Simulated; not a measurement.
# InH₂F₃ (R-3m) at 3 levels of theory

One geometry, relaxed with PBE; plane waves with PAW potentials, scalar-relativistic. No spin polarisation. Gaps are the least over mesh and band path; pressure is positive in compression, and isn't given for hybrids.

```
CELL_PARAMETERS angstrom
2.96195 1.71008 2.45483
-2.96195 1.71008 2.45483
0.00000 -3.42017 2.45483
ATOMIC_POSITIONS crystal
In 0.50000 0.50000 0.50000
H 0.05073 0.05073 0.05073
H 0.94927 0.94927 0.94927
F 0.50000 0.00000 0.50000
F 0.00000 0.50000 0.50000
F 0.50000 0.50000 0.00000
```

```json
{"level": "PBE", "cutoff (eV)": "420", "k mesh": "6×6×6", "gap (eV)": "3.83", "pressure (GPa)": "0.0"}
{"level": "r2SCAN", "cutoff (eV)": "500", "k mesh": "6×6×6", "gap (eV)": "4.77", "pressure (GPa)": "-3.9"}
{"level": "HSE06", "cutoff (eV)": "420", "k mesh": "6×6×6", "gap (eV)": "6.01", "pressure (GPa)": "-"}
```

The cell was found from a structure generator's guess, not taken from experiment.

Time and hardware: 5 of the runs behind this (inputs of 6 atoms; 1 unconverged or failed) lasted 25 s to 34 min of wall time each (median 95 s), on one thread of Arm Neoverse N1. The hosts were shared, and the program was a development build.
